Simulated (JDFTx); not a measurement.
PtPb(1 0 -1 0) slab cut from bulk PtPb (space group P6_3/mmc, indices of the conventional cell, lattice of the Materials Project entry mp-1066274, not re-optimised): 6 atoms in 4 planes, a 1x1 cell of 23.91 Å² (|a| = 4.327, |b| = 5.525 Å), 3.7 Å between the outermost planes, Pt outermost, slab composition Pt4Pb2, cell height 19.7 Å, 6×4×1 k mesh, Fermi smearing 0.01 Ha, no spin polarisation. Whether this polymorph is the ambient one wasn't checked.

Method: PBE, GBRV ultrasoft potentials, plane waves to 20/100 Ha, in JDFTx (a modified build). Vacuum. The outer atoms relax from bulk positions, keeping the cell's symmetry; the lattice is not PBE's own optimum in this code, and that strain can shift the moves by a few hundredths of an ångström. Input:

```
lattice \
  8.1769959493 0.0000000000 0.0000000000 \
  0.0000000000 10.4403399961 0.0000000000 \
  0.0000000000 0.0000000000 37.2276046551
coords-type Lattice
ion Pb 0.6212352470 0.7500000000 -0.0317035630 0
ion Pb 0.1212352470 0.2500000000 0.0317035630 0
ion Pt 0.1212352470 0.5000000000 -0.0951106890 1
ion Pt 0.1212352470 0.0000000000 -0.0951106890 1
ion Pt 0.6212352470 0.5000000000 0.0951106890 1
ion Pt 0.6212352470 0.0000000000 0.0951106890 1
ion-species pseudo/pb_pbe_v1.upf
ion-species pseudo/pt_pbe_v1.4.upf
elec-cutoff 20 100
elec-ex-corr gga-PBE
coulomb-interaction Slab 001
coulomb-truncation-embed 0 0 0
kpoint-folding 6 4 1
elec-smearing Fermi 0.01
lcao-params 10
elec-n-bands 59
electronic-scf nIterations 100 energyDiffThreshold 1e-07
ionic-minimize nIterations 10 energyDiffThreshold 1e-5 knormThreshold 4e-4
dump-name vac.$VAR
dump End State Ecomponents EigStats BandEigs Forces ElecDensity IonicPositions Fillings Kpoints Dtot
```

**Question.** How far do the free atoms of the upper face move along the normal, and how much energy is released?

**Answer.** Pt (atom 5) -0.13 Å, Pt (atom 6) -0.13 Å (positive: outward). The free energy falls by 0.174 eV per cell, 58 mJ/m².
